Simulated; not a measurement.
One crystal and one scan (frozen-phonon scan) at two levels, PBE (plane waves to 420 eV, PAW, scalar-relativistic) and r2SCAN (plane waves to 500 eV, PAW, scalar-relativistic), each from its own relaxed cell and on its own mesh.

The crystal is YN (rock salt); a phonon pattern at L = (0.5, 0.0, 0.0) is frozen into a 4-atom cell, Q being the largest atomic displacement.

YN is run without spin polarisation. YN was relaxed with its symmetry unable to fall. Both scans cover Q from -0.100 to 0.100 Å.

```csv
quantity,run 1,run 2
Lattice constant a (Å),4.896,4.906
Energy at Q = 0.100 Å (meV/cell),61.6,58.0
Harmonic wavenumber from the curvature (finite differences) (cm⁻¹ (negative: imaginary)),137,133
```

Q: Which run is which level?

A: Run 2 is PBE, run 1 is r2SCAN. PBE gives the higher value for: lattice constant a. PBE gives the lower value for: energy at Q = 0.100 Å; harmonic wavenumber from the curvature. Both give the same space group of the distorted cell: P-1 (No. 2), lowered from Fm-3m.

(A displaced cell: forces are minus the slopes of the energy, force constants its curvatures, and phonons follow from these.)
